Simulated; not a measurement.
## Data sheet: W2C (DFT)

W2C:
```
CELL_PARAMETERS angstrom
      3.04921     0.00000     0.00000
     -1.52461     2.64069     0.00000
      0.00000     0.00000     4.65449
ATOMIC_POSITIONS crystal
  C  0.00000 0.00000 0.00000
  W  0.33333 0.66667 0.25365
  W  0.66667 0.33333 0.74635
```

Ordered model cell of the anti-CdI2 type; other arrangements of the carbon atoms, which W2C also takes, are not covered here. Space group P-3m1 (No. 164); conventional cell a = b = 3.049 Å, c = 4.654 Å, α = β = 90.00°, γ = 120.00°.

Method: r²SCAN in a plane-wave PAW code. Geometry: relaxed at this level of theory. Other levels are named where they apply.

**Cell and energy**

* **Volume per atom**: 12.49 Å³
* **Density**: 16.82 g/cm³
* **Formation energy from the elements (no fitted shifts)**: 0.060 eV/atom

**Electronic structure**

Electronic character: metallic (no gap)
Density of states at the Fermi level: 0.43 states/eV per atom (mean over ±0.08 eV)
Gap with spin–orbit coupling: none (metallic)
Z2 indices with spin–orbit coupling, for the bands up to the electron count (in a metal, meaningful only if a direct gap parts them from the next band at every k-point): 0;(000)

**Mechanics**

* **Bulk modulus (Birch–Murnaghan fit)**: 327 GPa
* **Pressure derivative B′**: 4.3
* **Elastic constants (relaxed ions, GPa)**: C11 = 531, C12 = 163, C13 = 263, C14 = -28.4, C33 = 557, C44 = 169
* **Mechanical stability**: stable (all eigenvalues of C positive)
* **Hill bulk and shear moduli**: 331 and 163 GPa
* **Young's modulus**: 420 GPa
* **Poisson's ratio**: 0.29
* **Debye temperature from the elastic constants**: 445 K

**Phonons**

- Highest zone-centre frequency = 627 cm⁻¹
- Zone-centre stability = no imaginary mode at Γ

**Charges**

- Bader charges = C -1.68, W +0.84 e

The r²SCAN relaxation kept the symmetry of its start. No spin polarisation was allowed. As this level gives no gap, shear constants depend on the k-mesh and smearing (Fermi–Dirac, 0.1 eV here). As this level gives no gap, phonon frequencies hold no LO–TO term and depend on the k-mesh and smearing (Fermi–Dirac, 0.1 eV here). The references are the lowest solids computed at this level, not always the standard phases. Spin–orbit coupling is left out wherever it is not named.

Potentials: the later of the program's two PAW sets.
